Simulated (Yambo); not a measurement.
Yambo run on CsCdBr3 (cubic perovskite, space group Pm-3m, No. 221). The wavefunctions are norm-conserving LDA (Quantum ESPRESSO, 102 Ry, scalar-relativistic) ones on a 2×2×2 mesh (25 occupied bands); a = 5.5301 Å, b = 5.5301 Å, c = 5.5301 Å, α = 90.00°, β = 90.00°, γ = 90.00°.

Yambo input:

```
rim_cut
gw0
dyson
el_el_corr
HF_and_locXC
ppa
em1d
RandQpts= 1000000
RandGvec= 1 Ry
EXXRLvcs= 102 Ry
VXCRLvcs= 408 Ry
Chimod= "HARTREE"
% BndsRnXp
 5 | 108 |
%
NGsBlkXp= 5 Ry
% LongDrXp
 1.0 | 1.0 | 1.0 |
%
PPAPntXp= 27.2114 eV
% GbndRnge
 1 | 108 |
%
GTermKind= "BG"
DysSolver= "n"
ExtendOut
% QPkrange
 1 | 1 | 25 | 26 |
 4 | 4 | 25 | 25 |
%
```

k points by index: 1 = Γ, 4 = R.

Table of the .qp output:

```
#    K-point    Band    Eo [eV]    E [eV]    E-Eo [eV]    Vxc [eV]    Vnlxc [eV]    Sc|Eo [eV]    Sc|E [eV]    dSc/dw|Eo [eV]    Re(Z)    Im(Z)
#
    1    25    -0.371687    -1.035868    -0.664181    -12.87076    -16.49785    2.782935    2.962912    -7.371757    0.786836    -0.001719
    1    26    0.503370    1.622713    1.119343    -12.45966    -8.094637    -2.979589    -3.245685    -6.468104    0.807948    -0.001504
    4    25    0.000000    -0.719267    -0.719267    -12.92579    -16.68412    2.844868    3.039068    -7.345255    0.787439    -0.001709
```
(The two width columns are left out.) Convergence of these settings isn't established.

Spin-orbit coupling is not included.

Geometry of the Materials Project entry, not relaxed at this level.
